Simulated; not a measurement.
Relaxing AuCu3-type ThPb3

**The experiment.** The Crystallography Open Database holds a cell as deposited of cubic ThPb3 (space group Pm-3m), temperature not stated (1983): a = 4.859 Å, 28.68 Å³/atom.

Level of theory: DFT, PBEsol, scalar-relativistic, no spin polarisation; plane waves to 420 eV with PAW datasets, 8×8×8 k-mesh, Gaussian smearing of 0.05 eV; PAW files: the program's generated set soft_2.

The start was a prototype's sites filled with these elements; the Crystallography Open Database holds the compound in this structure.

The first cell, 8 % over the database's volume:

```
Th Pb
1.0
     4.98116    0.00000    0.00000
     0.00000    4.98116    0.00000
     0.00000    0.00000    4.98116
Th Pb
1 3
Direct
  0.00000 0.00000 0.00000
  0.00000 0.50000 0.50000
  0.50000 0.50000 0.00000
  0.50000 0.00000 0.50000
```

The first steps of the search for zero pressure:

```csv
run,level,k-mesh,kind,V (Å³/atom),P (GPa),gap on the mesh (eV)
1,PBEsol,8×8×8,fixed cell,30.90,-4.9,metal
2,PBEsol,8×8×8,fixed cell,29.90,-3.3,metal
```

**Question.** At which volume does PBEsol reach zero pressure?

**Answer.** 28.26 Å³/atom, about 8.5 % under the start.

The steps that followed:

```csv
run,level,k-mesh,kind,V (Å³/atom),P (GPa),E − E(final) (meV/atom),gap on the mesh (eV)
3,PBEsol,8×8×8,fixed cell,28.40,-0.3,0.1,metal
4,PBEsol,8×8×8,fixed cell,28.26,0.0,0.0,metal
```

Cell and atoms are those of this level's equilibrium.

The final structure (symmetry read at 0.01 Å). Symmetry: Pm-3m, No. 221, cubic system. The conventional cell has a = 4.835 Å, b = 4.835 Å, c = 4.835 Å, α = 90.00°, β = 90.00°, γ = 90.00°. Th (site symmetry m-3m) has 12 Pb at 3.42 Å as nearest neighbours. Pb (site symmetry 4/mmm) has 4 Th at 3.42 Å and 8 Pb at 3.42 Å as nearest neighbours. (Shells end 15 % past the nearest neighbour.)

At the final geometry the gap, band path included, is zero (metallic). The equation of state gives B0 = 67 GPa and B0′ = 4.7. Against the elements' standard states, run alike and uncorrected, the formation energy is -0.26 eV/atom. The runs in the table took roughly 0.7 core-minutes.

**Against experiment.** PBEsol gives 4.835 Å and 28.26 Å³/atom, −1.5 % in volume (−0.5 % in length) from the database's cell. PBEsol was built to cure PBE's overestimate of volumes, and the static lattice lacks thermal expansion.

No spin–orbit coupling, a notable omission for heavy elements.
